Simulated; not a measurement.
### Question
Yb (fcc (Cu type), Fm-3m) is relaxed with PBE+D3(BJ) (plane waves, PAW). What lattice parameters of the conventional cell result?

### Answer
a = 5.090 Å.

Its a lies over 2 % below tabulated measurements. The 4f shell is nearly full (13.8 electrons), as in divalent ytterbium, so a change of valence doesn't explain this.

Symmetry was held in the PBE+D3(BJ) relaxation. The workflow began spin-polarised and lost its moments. The volume lies over 15 % below that of the usual cell of this phase. The 4f shell is in the valence. No Hubbard U is applied. The pairwise dispersion correction was not fitted to metals. Spin–orbit coupling is left out wherever it is not named.

Potentials: the later of the program's two PAW sets.
